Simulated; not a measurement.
input.yaml:

```yaml
crystal:
  lattice:
    - [0.0, 3.8884565562, 3.8884565562]
    - [3.8884565562, 0.0, 3.8884565562]
    - [3.8884565562, 3.8884565562, 0.0]
  atoms:
    - { symbol: Ac, position: [0.0, 0.0, 0.0] }
    - { symbol: Sb, position: [0.25, 0.25, 0.25] }
basis:
  ecutwfc: 600
  ecutrho_ratio: 5
kpoints:
  mp_grid: { grid: [4, 4, 4] }
hamiltonian:
  xc: pbe
scf:
  occupations: { method: gaussian, width: 0.05 }
output:
  forces: true
  stress: true
  eigenvalues: true
```

Launched as:
```sh
dft run input.yaml --threads 2 --pin off --max-ram 3072MiB --backend cpu --events-out ev --progress --plain --runs-dir out
```

The start was a prototype's sites filled with these elements, not a measured cell.

Task: About how long does the run take on 2 threads of Arm Neoverse V1 (shared host), and how much memory does it need?

Result: About 2.5 s, with a peak of 0.54 GiB.

What the program printed, in part:

```
Pseudopotentials: kind: paw
Pseudopotential: Ac, paw, valence charge 21, recommended cutoff 590 eV (normal), Ac.paw
Pseudopotential: Sb, paw, valence charge 15, recommended cutoff 420 eV (normal), Sb.paw
Crystal: 2 atoms, lattice volume = 117.588 Å³
Basis set: ecut = 600 eV, 3839 PW (Γ), exchange–correlation on 100×100×100 points (8 copies of the dense FFT grid, shifted against one another)
Bands: 22, of which v1, the nominal top of the filled ones, is band 18 counted from 1 (17 counted from 0)
Symmetry: 24 space group operations
Space group: F-43m (ITA 216), of the structure as read, at distance tolerance 4.9e-5 Å
k-points: 8 of 64 (time reversal used)
Initial density: superposition of atomic densities (chi_scale 0.1, normalization cell, long waves kept (reshape's long-wave potential 0.00 eV rms))
Initial wavefunctions: pseudopotential atomic-orbital guess
Functional: x = pbe(κ = 0.804, μ = 0.21951), c = pbe(β = 0.06672)
```

SCF trace (energy estimate counted from the last row):
```tsv
iteration	ΔE (eV)	density residual (eV)
1	-0.534	1.63e0
2	-0.034	2.74e-1
3	4.6e-03	3.13e-2
4	1.2e-03	1.72e-3
5	5.3e-05	5.78e-5
6	1.0e-06	3.65e-6
7	0.000	7.55e-7
8	0.000	6.94e-8
```

```
SCF 1 converged in 8 iterations: F = -22520.439023 eV  dr2 = 6.94e-8
SCF converged after 8 iterations
Free energy (F): -22520.439023 eV
E sigma→0 (E₀):  -22520.439023 eV
Fermi energy:    5.983815 eV
--- Forces (eV/Å), atoms counted from 1 ---
  atom   1  Ac     0.00000000     0.00000000     0.00000000
  atom   2  Sb     0.00000000     0.00000000     0.00000000
--- Stress (GPa, compression-positive) ---
       -2.414957       0.000000       0.000000
        0.000000      -2.414957       0.000000
        0.000000       0.000000      -2.414957
  P = ⅓ Tr σ = -2.4150 GPa (-24.150 kbar)
```

In short (PBE): pressure -2.4 GPa, gap on the mesh 1.32 eV.

Absolute energies hang on the potentials; compare differences alone.

Kohn–Sham gaps of semilocal functionals lie under measured ones, often by a third or more. These numbers lack spin–orbit coupling.
